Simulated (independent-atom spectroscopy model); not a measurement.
**X-ray reflectivity of CoSi₂ / Ta / BN / SiC**

Calculated: specular X-ray reflectivity by Parratt recursion with Névot-Croce roughness and Henke factors; no beam divergence or background; θ is the grazing angle of incidence, not 2θ. Photon energy 8047.8 eV; layers from the top.

```csv
layer,density (g/cm³),thickness (nm),roughness of its top (nm)
CoSi₂,4.26,9.35,0.54
Ta,15.76,7.53,0.78
BN,2.01,11.5,0.23
SiC,3.21,substrate,0.85
```

| θ (°) | log₁₀ R |
| --- | --- |
| 0.08 | -0.02 |
| 0.11 | -0.03 |
| 0.14 | -0.04 |
| 0.17 | -0.05 |
| 0.2 | -0.06 |
| 0.23 | -0.07 |
| 0.26 | -0.10 |
| 0.29 | -0.12 |
| 0.32 | -0.16 |
| 0.35 | -0.22 |
| 0.38 | -0.32 |
| 0.41 | -0.43 |
| 0.44 | -0.50 |
| 0.47 | -0.50 |
| 0.5 | -0.49 |
| 0.53 | -0.52 |
| 0.56 | -0.61 |
| 0.59 | -0.78 |
| 0.62 | -1.05 |
| 0.65 | -1.46 |
| 0.68 | -2.04 |
| 0.71 | -2.65 |
| 0.74 | -2.72 |
| 0.77 | -2.70 |
| 0.8 | -2.85 |
| 0.83 | -2.99 |
| 0.86 | -2.75 |
| 0.89 | -2.40 |
| 0.92 | -2.16 |
| 0.95 | -2.03 |
| 0.98 | -2.00 |
| 1.01 | -2.06 |
| 1.04 | -2.21 |
| 1.07 | -2.44 |
| 1.1 | -2.73 |
| 1.13 | -3.05 |
| 1.16 | -3.21 |
| 1.19 | -3.17 |
| 1.22 | -3.11 |
| 1.25 | -3.13 |
| 1.28 | -3.26 |
| 1.31 | -3.49 |
| 1.34 | -3.67 |
| 1.37 | -3.54 |
| 1.4 | -3.30 |
| 1.43 | -3.13 |
| 1.46 | -3.06 |
| 1.49 | -3.06 |
| 1.52 | -3.13 |
| 1.55 | -3.26 |
| 1.58 | -3.42 |
| 1.61 | -3.58 |
| 1.64 | -3.66 |
| 1.67 | -3.64 |
| 1.7 | -3.59 |
| 1.73 | -3.58 |
| 1.76 | -3.64 |
| 1.79 | -3.77 |
| 1.82 | -3.95 |
| 1.85 | -4.12 |

The reflectivity stays below one half from 0.38° on. Away from its ends the grid shows 4 minima deeper than 0.02 in log₁₀ R, and log₁₀ R is -4.1 at 1.85°.
